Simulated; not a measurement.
## Co₂SiB₂, first-principles data

Co$_{2}$SiB$_{2}$:
```xyz
5
Lattice="1.5032 -5.2317 0.0000 1.5032 5.2317 0.0000 0.0000 0.0000 2.7343" Properties=species:S:1:pos:R:3 pbc="T T T"
Si     0.0000     0.0000     0.0000
Co     1.5032     1.4241     1.3672
Co     1.5032    -1.4241     1.3672
B      1.5032     3.0723     0.0000
B      1.5032    -3.0723     0.0000
```

Space group Cmmm (No. 65); conventional cell a = 3.0064 Å, b = 10.4634 Å, c = 2.7343 Å, α = β = γ = 90.00°.

Method: DFT-PBE with PAW potentials. The cell and atoms are relaxed at this level. Other levels are named where they apply.

### Cell and energy

* **Volume per atom**: 8.60 Å³
* **Density**: 6.47 g/cm³
* **Formation energy from the elements (no fitted shifts)**: -0.16 eV/atom

### Electronic structure

* **Electronic character**: metallic (no gap)
* **Density of states at the Fermi level**: 0.52 states/eV per atom (mean over ±0.08 eV)

### Magnetism

Magnetic order: non-magnetic (starting moments vanished)

The start of the workflow was typed in or built on a structure type; neither database checked (COD, Materials Project) lists it. Its standing as an ambient phase is unchecked. The cell was relaxed with PBE under the symmetry of its start; whether a distortion lowers the energy is not shown. The workflow began spin-polarised and lost its moments. The references are the lowest solids computed at this level, not always the standard phases.

Potentials: the earlier of the program's two PAW sets.
